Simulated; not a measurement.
An input:

Input:
```yaml
crystal:
  lattice:
    - [3.27982094, 0.0, 0.0]
    - [-1.63991047, 2.8404082539, 0.0]
    - [0.0, 0.0, 5.2943468098]
  atoms:
    - { symbol: Zn, position: [0.6666666667, 0.3333333333, 0.5006588073] }
    - { symbol: Zn, position: [0.3333333333, 0.6666666667, 0.0006588073] }
    - { symbol: O, position: [0.6666666667, 0.3333333333, 0.8796511927] }
    - { symbol: O, position: [0.3333333333, 0.6666666667, 0.3796511927] }
kpoints:
  mp_grid: { grid: [10, 10, 5] }
basis: { xc_grid: 2 }
hamiltonian:
  xc: pbe
  pseudopotentials: { paw: { folder: ./paw }, kind: paw }
scf:
  occupations: { method: gaussian, width: 0.01 }
relax:
  f_tol: 0.01
  max_steps: 60
  cell: { stress_tol: 0.015 }
output: { eigenvalues: true }
```

Question: How many symmetry operations and irreducible k-points will the run report?

Answer: 12 operations, 42 of 500 k-points.

Question: With a cutoff of 420 eV, how many plane waves at Γ?

Answer: 989.

It took around 10 core-seconds (rough) on shared server cores.

Space group P6_3mc (wurtzite). The cell was relaxed with PBE under the symmetry of its start.

Potentials: the earlier of the program's two PAW sets.

The program is a plane-wave DFT code.
